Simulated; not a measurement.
FeS2 (pyrite type, space group Pa-3)

```
CELL_PARAMETERS angstrom
      5.40284     0.00000     0.00000
      0.00000     5.40284     0.00000
      0.00000     0.00000     5.40284
ATOMIC_POSITIONS crystal
  Fe 0.00000 0.00000 0.00000
  Fe 0.50000 0.50000 0.00000
  Fe 0.00000 0.50000 0.50000
  Fe 0.50000 0.00000 0.50000
  S  0.38500 0.38500 0.38500
  S  0.88500 0.11500 0.61500
  S  0.61500 0.88500 0.11500
  S  0.11500 0.61500 0.88500
  S  0.61500 0.61500 0.61500
  S  0.11500 0.88500 0.38500
  S  0.38500 0.11500 0.88500
  S  0.88500 0.38500 0.11500
```

The slice is a {100} plane (indices of the conventional cell) through the point (0.000, 0.000, 0.000) (fractional), spanned by u = [100] and v = [010] in vectors of this cell: u (5.40 Å) and v (5.40 Å, at 90° to u). It covers one period; positions are fractions (u, v).

Method: r2SCAN (plane waves to 500 eV, PAW, scalar-relativistic). k mesh 5×5×5. Inside the PAW spheres the values are not all-electron values, and peaks at nuclei hang on which shells count as valence. FeS2 is run without spin polarisation. FeS2 was relaxed with its symmetry unable to fall.

**Question.** Predict the map of the electron localisation function (ELF) on the slice.

**Answer.** 
```
|xx*-.:=***#%@@%%@@@= .+x|
|*+=:..::--+#%%##%@@*..-*|
|:.....   .-*%%##%@@#:.:-|
|. .:::    -*%@%%@@@#-...|
|-=*#*=:   -*%@@@@%#+:..:|
|#@@@%#+:..:+#@@@%#+:..:+|
|%@@@@%#+:..:-=*#*=:   -*|
|%@%%@@@#-.... .:::    -*|
|%%##%@@#:.:-:.....   .-*|
|%%##%@@*..-**+=:..::--+#|
|@@%%@@@= .+xxx*-.:=***#%|
|@@%%%%#-.:*xxx*:.-#%%%%@|
|@%#***=:.-*xxx+. =@@@%%@|
|%#+--::..:=+**-..*@@%##%|
|%*-.   .....:-:.:#@@%##%|
|%*-    :::. ....-#@@@%%@|
|%*-   :=*#*=-:..:+#%@@@@|
|#+:..:+#%@@@#+:..:+#%@@@|
|-:..:+#%@@@@%*-   :=*#*=|
|....-#@@@%%@%*-    :::. |
|:-:.:#@@%##%%*-.   .....|
|**-..*@@%##%%#+--::..:=+|
|xx+. =@@@%%@@%#***=:.-*x|
|xx*:.-#%%%%@@@%%%%#-.:*x|
```
Scale: ten equal steps from 0.06 (start of ' ') to 0.88 (end of '@'), in the order ' .:-=+*#%@'. Values: electron localisation function (ELF). The map has 24 points along u (one character each, u = 0 at the left) and 24 along v (v = 0 in the bottom row). Points within 0.4 Å of a nucleus are blanked (x), as the pseudised field means little there.
